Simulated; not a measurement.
In PBE in a plane-wave PAW code, LaCuO₂ in the trigonal phase (R-3m; La on 3b, Cu on 3a, O on 6c) relaxes to a = 3.866 Å, c = 17.033 Å. La has 6 nearest neighbours from 2.46 Å (octahedral); Cu has 2 nearest neighbours from 1.81 Å (linear). Its formation energy from the elements is -222 kJ/mol of atoms, with no fitted shifts.

It is gapped at this level: 2.49 eV (smallest direct gap 2.51 eV). The valence maximum lies at T and the conduction minimum at L (3 equivalent valleys). Electrons at the band edge weigh 0.42, 1.3, 1.7 mₑ (principal values).

An equation-of-state fit gives a bulk modulus of 98.8 GPa.

The first step of the workflow began from a Materials Project structure, measured or hypothetical; the Crystallography Open Database files this formula in space group No. 166, but the cells were not matched. Whether it is the stable phase at ambient conditions was not checked. Symmetry was held in the PBE relaxation; its stability against distortions is not shown here. No spin polarisation was allowed. No Hubbard U is applied. The references are the lowest solids computed at this level, not always the standard phases (solids in place of the gases). Spin–orbit coupling is left out wherever it is not named.

Potentials: the later of the program's two PAW sets.
